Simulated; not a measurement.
Crystals of one structure type (rock salt) and one family of elements, relaxed and computed with PBE (plane waves, PAW).

```
crystal  K_Hill (GPa)  G_Hill (GPa)
-------  ------------  ------------
KI               10.6           5.7
RbBr             11.9           6.3
KBr              13.5           7.5
RbCl             14.2           7.7
LiBr             25.8          16.0
LiCl             31.8             ?
LiF              67.4          46.2
```

Question: Fit a straight line to ln G against ln K and predict the withheld value.

Answer: Least squares on the 6 shown rows: ln G = 1.14 × ln K + (-0.962), with a scatter of 2 %. For LiCl this gives 19.7. The run itself gave 20.3, slightly above the line. With a typical scatter of 2 % and only 6 rows, a miss of this size doesn't show that LiCl departs from the trend.

All cells were relaxed under the symmetry of their starts (and spin orders); stability against distortions was not tested throughout. Spin–orbit coupling is left out wherever it is not named.

Potentials: the later of the program's two PAW sets.
